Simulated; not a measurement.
Input:

SnO2:
```cif
data_O4Sn2
_chemical_formula_sum 'Sn2 O4'
_space_group_name_H-M_alt 'P 1'
_space_group_IT_number 1
_cell_length_a 4.75966
_cell_length_b 4.76021
_cell_length_c 3.20077
_cell_angle_alpha 90.000
_cell_angle_beta 90.000
_cell_angle_gamma 90.000
loop_
_space_group_symop_operation_xyz
  'x, y, z'
loop_
_atom_site_label
_atom_site_type_symbol
_atom_site_fract_x
_atom_site_fract_y
_atom_site_fract_z
_atom_site_occupancy
Sn1 Sn 0.50000 0.50000 0.50000 1
Sn2 Sn 0.00000 0.00000 0.00000 1
O1 O 0.30579 0.30602 0.00000 1
O2 O 0.69421 0.69398 0.00000 1
O3 O 0.80579 0.19398 0.50000 1
O4 O 0.19421 0.80602 0.50000 1
```

This is the r²SCAN-relaxed structure.

**Question.** All from r²SCAN (plane waves, PAW), unless another level is named. Estimate the Bader charges.

**Answer.** Sn +2.62, O -1.31 e.

Space group Pnnm, with a and b almost equal: in effect rutile (P4_2/mnm). The r²SCAN relaxation kept the symmetry of its start. Scalar-relativistic: spin–orbit coupling is off unless named, which matters more the heavier the elements.

Potentials: the later of the program's two PAW sets.
